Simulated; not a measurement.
According to r²SCAN (plane waves, PAW), CaGaSi in the hexagonal phase (P-6m2; Ca on 1e, Ga on 1b, Si on 1d) relaxes to a = 4.109 Å, c = 4.391 Å. Its formation energy from the elements is -0.53 eV/atom, with no fitted shifts.

Electronic character: metallic (no gap).

The workflow started from a Materials Project entry (that database holds measured and hypothetical structures alike); the Crystallography Open Database copy checked does not list it. With Ga and Si taken as one species the cell has the higher symmetry P6/mmm, so it may be an ordered model of a mixed-site phase. Its standing as an ambient phase is unchecked. The cell was relaxed with r²SCAN under the symmetry of its start; whether a distortion lowers the energy is not shown. The references are the lowest solids computed at this level, not always the standard phases. Spin–orbit coupling is left out wherever it is not named.

Potentials: the later of the program's two PAW sets.
